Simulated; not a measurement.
Stress against strain in AgB₂

```xyz
3
Lattice="3.0000 0.0000 0.0000 -1.5000 2.5981 0.0000 0.0000 0.0000 3.2400" Properties=species:S:1:pos:R:3 pbc="T T T"
Ag    0.0000    0.0000    0.0000
B     0.0000    1.7321    1.6200
B     1.5000    0.8660    1.6200
```

Atom numbers follow the list: Ag1, B2, B3.

The cell comes from COD entry 1509214, which wasn't checked; take it as a given geometry.

These are results of DFT, PBEsol, all-electron LAPW, scalar-relativistic, not measurements.

The runs use a Γ-centred 16×16×13 k mesh, Fermi–Dirac smearing of 0.05 eV, basis error target 1 meV/atom, no spin polarisation.

The strain is applied along the Cartesian axes of the cell as listed (the other components stay zero). Fractional coordinates are held (clamped ions).

σ is the change of stress from the unstrained cell, whose pressure is 46.8 GPa (positive in compression); in σ tension is positive, so slopes are stress–strain coefficients at that pressure. In a metal the k mesh adds noise.

Only quantities that a quadratic follows smoothly over the whole series are listed; rougher ones are left out.

```
    εzz  σzz (GPa)  σxx (GPa)
-0.0200      -9.39      -6.32
-0.0100      -4.59      -3.06
 0.0000       0.00       0.00
 0.0200       8.46       5.64
```

Q: Fit the series and read off the stiffness at zero strain.

A: Least-squares fits y = p0 + p1 x + p2 x² to the rows give σzz (GPa): p1 = 446, p2 = -1200; σxx (GPa): p1 = 299, p2 = -860. So C33 = 446 GPa and C13 = 299 GPa, for these axes.

Q: One run, at εzz = 0.0100, is withheld. Predict its row.

A: The fits give 4.34, 2.91; the run gave 4.34, 2.90.

Run times: 5 timed runs behind this (inputs of 3 atoms) needed 38 to 55 s of wall time each (median 38 s), on one thread of Arm Neoverse V1 or Arm Neoverse V2. Launch command: `dft run input.yaml --threads 1 --pin off --max-ram 4096MiB --backend cpu --events-out ev --progress --plain --runs-dir out`. The hosts were shared, so the times are rough. The program was a development build.
